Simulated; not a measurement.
**Ti₂InN: computed property card**

Ti$_{2}$InN:
```
Ti2InN
1.0
    3.05336     0.00000     0.00000
   -1.52668     2.64428     0.00000
    0.00000     0.00000    13.88587
Ti In N
4 2 2
Direct
  0.66667   0.33333   0.42083
  0.33333   0.66667   0.57917
  0.33333   0.66667   0.92083
  0.66667   0.33333   0.07917
  0.66667   0.33333   0.75000
  0.33333   0.66667   0.25000
  0.00000   0.00000   0.00000
  0.00000   0.00000   0.50000
```

Space group P6_3/mmc (No. 194); conventional cell a = b = 3.053 Å, c = 13.886 Å, α = β = 90.00°, γ = 120.00°.

Method: DFT-PBEsol with PAW potentials. The cell and atoms are relaxed at this level. Other levels are named where they apply.

Cell and energy:

```
Item                                                           Value
-----------------------------------------------------  -------------
Volume per atom                                             14.01 Å³
Density                                                   6.65 g/cm³
Formation energy from the elements (no fitted shifts)  -1.21 eV/atom
```

Electronic structure:

```
Quantity                                                                     Value
------------------------------------  --------------------------------------------
Electronic character                                             metallic (no gap)
Density of states at the Fermi level  0.55 states/eV per atom (mean over ±0.08 eV)
Gap with spin–orbit coupling                                       none (metallic)
```

Mechanics:

```
Quantity                                                                                      Result
--------------------------------------------  ------------------------------------------------------
Bulk modulus (Birch–Murnaghan fit)                                                           144 GPa
Pressure derivative B′                                                                           5.5
Elastic constants (relaxed ions, GPa)         C11 = 259, C12 = 64.8, C13 = 109, C33 = 262, C44 = 104
Mechanical stability                                          stable (all eigenvalues of C positive)
Hill bulk and shear moduli                                                          149 and 92.9 GPa
Young's modulus                                                                              231 GPa
Poisson's ratio                                                                                 0.24
Debye temperature from the elastic constants                                                   512 K
```

Phonons:

```
Quantity                                       Result
-----------------------------  ----------------------
Highest zone-centre frequency                598 cm⁻¹
Zone-centre stability          no imaginary mode at Γ
```

The first step of the workflow began from a Materials Project structure, measured or hypothetical; the Crystallography Open Database copy checked does not list it. Its standing as an ambient phase is unchecked. The cell was relaxed with PBEsol under the symmetry of its start. No spin polarisation was allowed. As this level gives no gap, shear constants depend on the k-mesh and smearing (Fermi–Dirac, 0.1 eV here). As this level gives no gap, phonon frequencies hold no LO–TO term and depend on the k-mesh and smearing (Fermi–Dirac, 0.1 eV here). On the denser mesh and wider smearing of the elastic run this cell carries a stress of 0.4 GPa. The references are the lowest solids computed at this level, not always the standard phases (solids in place of the gases). Scalar-relativistic: spin–orbit coupling is off unless named, which matters more the heavier the elements.

Potentials: the later of the program's two PAW sets.
